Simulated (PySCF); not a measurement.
A molecule has these computed properties:

```
Property                                                                                             Result
-----------------------------------------------------------------------------------------------  ----------
mean static polarisability (M06-2X/def2-TZVP, PySCF; gas phase, geometry TPSSh-D3(BJ)/def2-SVP)  67.9 bohr³
mean static polarisability (PBE/def2-TZVP, PySCF; gas phase, geometry TPSSh-D3(BJ)/def2-SVP)     71.0 bohr³
highest occupied level (M06-2X/def2-TZVP, PySCF; gas phase, geometry TPSSh-D3(BJ)/def2-SVP)        -8.71 eV
highest occupied level (PBE/def2-TZVP, PySCF; gas phase, geometry TPSSh-D3(BJ)/def2-SVP)           -6.52 eV
dipole moment (PBE/def2-TZVP, PySCF; gas phase, geometry TPSSh-D3(BJ)/def2-SVP)                      1.15 D
dipole moment (M06-2X/def2-TZVP, PySCF; gas phase, geometry TPSSh-D3(BJ)/def2-SVP)                   1.47 D
orbital gap (M06-2X/def2-TZVP, PySCF; gas phase, geometry TPSSh-D3(BJ)/def2-SVP)                    9.07 eV
orbital gap (PBE/def2-TZVP, PySCF; gas phase, geometry TPSSh-D3(BJ)/def2-SVP)                       5.20 eV
```

### Question
Which substance is it?
A. C5H10 (SMILES C[C@H]1C[C@@H]1C)
B. CH6OSi2 (SMILES C1O[SiH2][SiH2]1)
C. H4Cl2GeOSi (SMILES Cl[SiH](Cl)[O][GeH3])
D. CH4F3MoNO (SMILES C[N]=[Mo]([OH])([F])([F])[F])

### Answer
B, CH6OSi2 (SMILES C1O[SiH2][SiH2]1). The others differ: CH4F3MoNO (SMILES C[N]=[Mo]([OH])([F])([F])[F]) has orbital gap 3.56 eV (PBE/def2-TZVP, PySCF; gas phase, geometry B3LYP-D3(BJ)/def2-SVP) and highest occupied level -7.57 eV (PBE/def2-TZVP, PySCF; gas phase, geometry B3LYP-D3(BJ)/def2-SVP); H4Cl2GeOSi (SMILES Cl[SiH](Cl)[O][GeH3]) has orbital gap 6.32 eV (PBE/def2-TZVP, PySCF; gas phase, geometry r2SCAN-D4/def2-SVP) and highest occupied level -7.50 eV (PBE/def2-TZVP, PySCF; gas phase, geometry r2SCAN-D4/def2-SVP); C5H10 (SMILES C[C@H]1C[C@@H]1C) has dipole moment 0.12 D (PBE/def2-TZVP, PySCF; gas phase, geometry PBE0-D3(BJ)/def2-SVP) and orbital gap 7.05 eV (PBE/def2-TZVP, PySCF; gas phase, geometry PBE0-D3(BJ)/def2-SVP).
